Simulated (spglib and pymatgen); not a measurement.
Space group Pnma (No. 62); a = 5.330 Å, b = 3.451 Å, c = 5.771 Å, α = β = γ = 90.00°

| atom | site | symmetry | x | y | z |
|---|---|---|---|---|---|
| Ni | 4c | .m. | 0.0055 | 0.2500 | 0.8093 |
| Ge | 4c | .m. | 0.1897 | 0.2500 | 0.4130 |

**Question.** List all atoms of the conventional cell.

**Answer.** 8 atoms, in fractional coordinates:

```csv
atom,x,y,z
Ni,0.0055,0.2500,0.8093
Ni,0.4945,0.7500,0.3093
Ni,0.5055,0.2500,0.6907
Ni,0.9945,0.7500,0.1907
Ge,0.1897,0.2500,0.4130
Ge,0.3103,0.7500,0.9130
Ge,0.6897,0.2500,0.0870
Ge,0.8103,0.7500,0.5870
```

The structure is the DFT-relaxed one (GGA, GGA+U or r2SCAN) of Materials Project entry mp-1099. By spglib and pymatgen, symprec 0.01 Å.
